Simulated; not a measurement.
CuPd:
```
CuPd
1.0
    1.44617    -2.20544     0.00000
    1.44617     2.20544     0.00000
    0.00000     0.00000     4.22643
Cu Pd
1 1
Direct
  0.00000   0.00000   0.00000
  0.50000   0.50000   0.50000
```

Relaxed with r²SCAN. Special points in fractions of this cell's reciprocal vectors: Γ (0.000, 0.000, 0.000); Y (-0.500, 0.500, 0.000); C0 (-0.357, 0.643, 0.000); Σ0 (0.357, 0.357, 0.000); Z (0.000, 0.000, 0.500); A0 (0.357, 0.357, 0.500); E0 (-0.357, 0.643, 0.500); T (-0.500, 0.500, 0.500); S (0.000, 0.500, 0.000); R (0.000, 0.500, 0.500).

Question: List the band energies nearest the Fermi level at these points for r²SCAN with spin–orbit coupling in a plane-wave PAW code.

Answer: In eV from the Fermi level; about four levels below and three above (degenerate sets whole), none deeper than 8.9 eV; points with the same levels are listed once.

| k | below | above |
|---|---|---|
| Γ | -0.86 -0.86 -0.12 -0.12 | 0.83 0.83 6.81 6.81 |
| Y | -0.56 -0.56 -0.38 -0.38 | 0.12 0.12 0.43 0.43 |
| C0 | -1.26 -1.26 -0.94 -0.94 | 4.00 4.00 4.34 4.34 |
| Z | -1.39 -1.39 -0.87 -0.87 | 14.00 14.00 16.65 16.65 |
| A0 | -1.16 -1.16 -0.70 -0.70 | 5.18 5.18 6.24 6.24 |
| T | -1.68 -1.68 -1.16 -1.16 | 0.41 0.41 4.49 4.49 |
| S | -1.37 -1.37 -0.22 -0.22 | 1.16 1.16 3.06 3.06 |
| R | -0.72 -0.72 -0.54 -0.54 | 0.28 0.28 0.39 0.39 |

Space group Cmmm. The workflow started from a Materials Project entry (that database holds measured and hypothetical structures alike); the Crystallography Open Database copy checked does not list it. COD files the formula under space group No. 221. With Cu and Pd taken as one species the cell is a distorted body-centred cubic lattice (Im-3m if undistorted), so it may be an ordered model of a mixed-site phase. Its standing as an ambient phase is unchecked. The cell was relaxed with r²SCAN under the symmetry of its start. At this level the phase is dynamically unstable (imaginary phonons). The run is not spin-polarised.

Potentials: the later of the program's two PAW sets.
